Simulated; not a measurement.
How far is this Mg4Se from the hull?

The calculation used DFT PBE, scalar-relativistic, plane waves, PAW. Settings: cutoff 420 eV, Γ-centred meshes spaced at most about 0.3 Å⁻¹, and about 0.25 Å⁻¹ or finer for metals (2π included), Gaussian smearing. No spin polarisation.

Formation energies are uncorrected and refer to the elements' standard structures at the same level.

Temperature and zero-point effects are left out. The reference form of Se is held partly by dispersion forces, which this level lacks.

The competitors are the elements and 2 reference phases of this chemical system (from databases or known types: MgSe, MgSe2), relaxed at the same level; other known phases may be missing.

The candidate was reached from: PbF4 type (I4/mmm).

```
Mg Se
1.0
    -2.68695    2.68695    4.43616
     2.68695   -2.68695    4.43616
     2.68695    2.68695   -4.43616
Mg Se
4 1
Direct
  0.70579 0.70579 0.00000
  0.50000 0.00000 0.50000
  0.00000 0.50000 0.50000
  0.29421 0.29421 0.00000
  0.00000 0.00000 0.00000
```

**Question.** Is it stable, and against what?

**Answer.** Not stable. Its formation energy is -0.109 eV/atom. The lowest competing mixture at this composition is this:

| phase | space group | source | share of atoms | ΔE_f (eV/atom) |
| --- | --- | --- | --- | --- |
| Mg | - | element | 0.6000 | -0.0019 |
| MgSe | P6_3mc (No. 186) | Materials Project | 0.4000 | -1.261 |

The lowest database cell of Mg (-0.0019) lies slightly below the reference, hence the non-zero entry.

The mixture lies at -0.506 eV/atom, and the candidate lies 0.40 eV/atom above it. The candidate matches no cell in the subsets of the Crystallography Open Database and the Materials Project at hand. The margin is far too high for a likely synthesis.
